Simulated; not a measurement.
In plane-wave PAW r²SCAN, Hf in the bcc (W type) structure (Im-3m) relaxes to a = 3.538 Å.

Electronic character: metallic (no gap). Gap from r²SCAN with spin–orbit coupling: none (metallic).

An equation-of-state fit gives a bulk modulus of 100 GPa. The relaxed-ion elastic constants in GPa are C11 = 62.3, C12 = 121, C44 = 56.4.

This is a known high-temperature phase of the composition, computed here at zero pressure and temperature. Symmetry was held in the r²SCAN relaxation. At this level the phase is mechanically unstable. No spin polarisation was allowed. As this level gives no gap, shear constants depend on the k-mesh and smearing (Fermi–Dirac, 0.1 eV here). On the denser mesh and wider smearing of the elastic run this cell carries a stress of 0.4 GPa. Scalar-relativistic: spin–orbit coupling is off unless named, which matters more the heavier the elements.

Potentials: the later of the program's two PAW sets.
